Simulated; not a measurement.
ZrS2 and its competing phases

Level of theory: DFT PBE, scalar-relativistic, plane waves, PAW. All cells share a 420 eV cutoff and Γ-centred k meshes spaced at most about 0.3 Å⁻¹ (about 0.25 or finer for metals, 2π included). No spin polarisation.

Formation energies are uncorrected and refer to the elements' standard structures at the same level.

Temperature and zero-point effects are left out. Weakly bound directions are ill-defined at this level, which has no dispersion term (P-3m1), and this can change margins and order among such cells. The reference form of S is held partly by dispersion forces, which this level lacks.

The competitors are the elements and 7 reference phases of this chemical system (from databases or known types: Zr2S, Zr3S2, Zr3S4, Zr9S2, ZrS, ZrS2, ZrS3), relaxed at the same level; other known phases may be missing.

The candidate was reached from: Na2Te type (Fm-3m).

```cif
data_structure
_symmetry_space_group_name_H-M 'P 1'
_symmetry_Int_Tables_number 1
_cell_length_a 4.4287
_cell_length_b 4.4287
_cell_length_c 4.4287
_cell_angle_alpha 60.000
_cell_angle_beta 60.000
_cell_angle_gamma 60.000
_cell_volume 61.42
loop_
_atom_site_label
_atom_site_type_symbol
_atom_site_fract_x
_atom_site_fract_y
_atom_site_fract_z
_atom_site_occupancy
Zr1 Zr 0.00000 0.00000 0.00000 1
S1 S 0.25000 0.25000 0.25000 1
S2 S 0.75000 0.75000 0.75000 1
```

Problem. Where does it stand against these competitors?

Solution. Not the lowest form: another structure of the same formula lies lower. Its formation energy is -1.285 eV/atom. The lowest competing phase at this composition is this:

```json
{"phase": "ZrS2", "space group": "P-3m1 (No. 164)", "source": "COD", "share of atoms": "1.0000", "ΔE_f (eV/atom)": "-1.566"}
```

The candidate lies 0.28 eV/atom above this phase. The candidate matches no cell in the subsets of the Crystallography Open Database and the Materials Project at hand. The margin is far too high for a likely synthesis. Shaken at random and relaxed again it fell by 15 meV/atom, so it probably isn't a firm minimum. It has the fluorite type.
